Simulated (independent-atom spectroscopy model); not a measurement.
**Ion backscattering of Th₃N₄**

Material: Th₃N₄, density 10.518 g/cm³ (from a cell in the Crystallography Open Database). Calculated for a thin film: kinematic factor at the mean atomic weight, Rutherford cross section in the laboratory frame with L'Ecuyer screening, area = atoms × cross section. Energy loss, isotope splitting and nuclear resonances are left out, resolution is ideal, and atoms about as light as the ion give no peak.

Input settings:

```yaml
task: "rbs"
elements: ["Th", "N"]
counts: [3, 4]
density: 10.518   # g/cm^3
ion: "He"
ion_energy: 2.3   # MeV
scattering_angle: 165   # deg
```

Conditions: 2.3 MeV ⁴He ions, scattering angle 165°.

| energy (keV) | assignment | relative intensity | kinematic factor | cross section (b/sr) |
| --- | --- | --- | --- | --- |
| 724 | N | 0.70 | 0.3147 | 0.0421 |
| 2149 | Th | 100.0 | 0.9344 | 8.07 |
